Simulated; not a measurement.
An input:

Input:
```yaml
crystal:
  lattice:
    - [1.3544534073, -5.7785083994, 0.0]
    - [1.3544534073, 5.7785083994, 0.0]
    - [0.0, 0.0, 4.5568521996]
  atoms:
    - { symbol: Ta, position: [0.6824146499, 0.3175853501, 0.25] }
    - { symbol: Ag, position: [0.9359732528, 0.0640267472, 0.25] }
    - { symbol: Ta, position: [0.3175853501, 0.6824146499, 0.75] }
    - { symbol: Ag, position: [0.0640267472, 0.9359732528, 0.75] }
kpoints:
  mp_grid: { grid: [15, 15, 9] }
basis: { xc_grid: 2 }
hamiltonian:
  xc: pbe
  pseudopotentials: { paw: { folder: ./paw }, kind: paw }
scf:
  occupations: { method: gaussian, width: 0.1 }
relax:
  f_tol: 0.01
  max_steps: 60
  cell: { stress_tol: 0.015 }
output: { eigenvalues: true }
```

Task: How many symmetry operations and irreducible k-points will the run report?

Result: 8 operations, 320 of 2025 k-points.

Task: With a cutoff of 420 eV, how many plane waves at Γ?

Result: 1397.

It took around 7 core-minutes (rough) on shared server cores.

Space group Cmcm. The start of the workflow was typed in or built on a structure type; neither database checked (COD, Materials Project) lists it. Whether it is the stable phase at ambient conditions was not checked. The cell was relaxed with PBE under the symmetry of its start; whether a distortion lowers the energy is not shown. The run is not spin-polarised. Its formation energy is positive at this level, so the cell may be metastable or incomplete. Spin–orbit coupling is left out wherever it is not named.

Potentials: the earlier of the program's two PAW sets.

The program is a plane-wave DFT code.
